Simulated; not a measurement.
How far is this Ta₄N from the hull?

Theory: DFT PBE, scalar-relativistic, plane waves, PAW. Settings: cutoff 420 eV, Γ-centred meshes spaced at most about 0.3 Å⁻¹, and about 0.25 Å⁻¹ or finer for metals (2π included), Gaussian smearing. No spin polarisation.

Formation energies are uncorrected and refer to the elements' standard structures at the same level (N₂ as a molecule).

These are static total energies at zero pressure. These runs have no spin–orbit coupling, which can matter for Ta. A magnetic state wasn't ruled out in cells without spin, among them Ta4N Pm-3m.

The competitors are the elements and 4 reference phases of this chemical system (from databases or known types: Ta2N, Ta3N5, Ta5N6, TaN), relaxed at the same level; other known phases may be missing.

The candidate was reached from: Co4N type (Pm-3m).

Space group Pm-3m (No. 221). a = 4.291 Å, b = 4.291 Å, c = 4.291 Å, α = 90.00°, β = 90.00°, γ = 90.00°
| atom | site | symmetry | x | y | z |
| --- | --- | --- | --- | --- | --- |
| Ta | 3d | 4/mm.m | 0.5000 | 0.0000 | 0.0000 |
| Ta | 1b | m-3m | 0.5000 | 0.5000 | 0.5000 |
| N | 1a | m-3m | 0.0000 | 0.0000 | 0.0000 |

Question: Is it stable, and against what?

Answer: Not stable. Its formation energy is -0.428 eV/atom. The lowest competing mixture at this composition is this:

| phase | space group | source | share of atoms | ΔE_f (eV/atom) |
| --- | --- | --- | --- | --- |
| Ta | - | element | 0.4000 | -0.0011 |
| Ta2N | P-31m (No. 162) | Materials Project | 0.6000 | -0.913 |

The lowest database cell of Ta (-0.0011) lies slightly below the reference, hence the non-zero entry.

The mixture lies at -0.548 eV/atom, and the candidate lies 120 meV/atom above it (119 meV/atom from unrounded values). The candidate matches no cell in the subsets of the Crystallography Open Database and the Materials Project at hand. It is metastable at best. Whether it is a true minimum wasn't tested by phonons.
